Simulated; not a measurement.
### Question
Each is relaxed and computed with an electronic-structure code at the LDA level (PAW). Which is the only metal?
A) SiC, 6H polytype
B) Si2H2O3, R-3 (Pearson symbol hR28)
C) VSi2, P6_222 (V on 3d, Si on 6j)
D) SiH8N2F6, P6_3mc (Pearson symbol hP34)

### Answer
C, VSi2, P6_222 (V on 3d, Si on 6j). VSi2: metal; Si2H2O3: gap 6.00 eV (indirect); SiH8N2F6: gap 7.19 eV (direct); SiC: gap 1.97 eV (indirect). Relaxed far from the usual cell of the phase: SiH8N2F6, P6_3mc (Pearson symbol hP34). Standing as an ambient phase not checked: Si2H2O3, R-3 (Pearson symbol hR28). Weakly bound layers, chains or molecules computed without a dispersion correction, so cells and soft constants are ill determined: Si2H2O3, R-3 (Pearson symbol hR28); SiH8N2F6, P6_3mc (Pearson symbol hP34). Unstable at this level: SiH8N2F6, P6_3mc (Pearson symbol hP34). All cells were relaxed under the symmetry of their starts (and spin orders); stability against distortions was not tested throughout. Rows with no word on spin ran without spin polarisation.

Potentials: the later of the program's two PAW sets.
